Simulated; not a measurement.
# From formation energies to a reaction energy: ScRu3

The calculation used an electronic-structure code, DFT PBE, scalar-relativistic, plane waves, PAW. All cells share a 420 eV cutoff and Γ-centred k meshes spaced at most about 0.3 Å⁻¹ (about 0.25 or finer for metals, 2π included). No spin polarisation.

Formation energies are uncorrected and refer to the elements' standard structures at the same level.

These are static total energies at zero pressure.

A trial structure of ScRu3 (reached from: random cell; relaxed: space group P6/mmm (No. 191), a = 5.103 Å, c = 2.846 Å) has a formation energy of 0.232 eV/atom. At its composition the lowest mixture among the elements and 5 reference phases computed alike (others may be missing) consists of these:

| phase | source | ΔE_f (eV/atom) |
| --- | --- | --- |
| Ru (solid) | element | 0.000 |
| ScRu2 (P6_3/mmc) | Materials Project | -0.374 |

Question: Write the balanced decomposition and find its energy per atom, per formula unit and per mole of formula units.

Answer: Balancing Sc and Ru gives ScRu3 → Ru + ScRu2. The left side holds 4 atoms, and the products take 1/4 (Ru) and 3/4 (ScRu2) of them. The mixture therefore lies at 1/4 × (0.000) + 3/4 × (-0.374) = -0.281 eV/atom. The reaction energy is -0.281 − (0.232) = -0.513 eV/atom. Times 4 atoms that is -2.052 eV per ScRu3, and times 96.485 it is -198 kJ per mole of ScRu3. Decomposition is downhill, so the trial structure is unstable against this mixture.
